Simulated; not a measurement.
Relaxed ZrS₂ (CdI2 type):

```
ZrS2
1.0
    3.67430     0.00000     0.00000
   -1.83715     3.18204     0.00000
    0.00000     0.00000     5.86030
Zr S
1 2
Direct
  0.00000   0.00000   0.00000
  0.33333   0.66667   0.24615
  0.66667   0.33333   0.75385
```

In this cell atom 3 (S, nearest neighbour Zr at 2.565 Å; its periodic images, 3.7 Å or more away, move with it) is moved by s along Cartesian z, unit vector (0.000, 0.000, 1.000); all other atoms and the cell stay fixed.

Calculation: r2SCAN+rVV10 (plane waves to 500 eV, PAW, scalar-relativistic). k mesh 8×8×5 (Γ-centred), Fermi-Dirac smearing 0.05 eV. The energy includes the smearing's −TS. As the smearing reaches across the gap at some points, energies and forces of such displacements shift with the k mesh and the smearing. ZrS2 is run without spin polarisation. ZrS2 was relaxed with its symmetry unable to fall. The zero of ΔE is the undisplaced structure.

Question: What ΔE (meV/cell) does the calculation give at s (Å) = -0.616, -0.308, -0.154, 0.462, 0.616, 0.770?

Answer: 
| s (Å) | ΔE (meV/cell) |
|---|---|
| -0.616 | 1552 |
| -0.308 | 434 |
| -0.154 | 113 |
| 0.462 | 1096 |
| 0.616 | 1927 |
| 0.770 | 2931 |

(For displaced atoms, the force is minus the slope of the energy, and its curvature is a force constant, which sets phonon frequencies.)
